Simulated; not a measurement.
**Question.** AlRu (CsCl type, Pm-3m) is relaxed with DFT-r²SCAN with PAW potentials. What lattice parameters of the conventional cell result?

**Answer.** a = 2.982 Å.

Symmetry was held in the r²SCAN relaxation. No spin polarisation was allowed.

Potentials: the later of the program's two PAW sets.
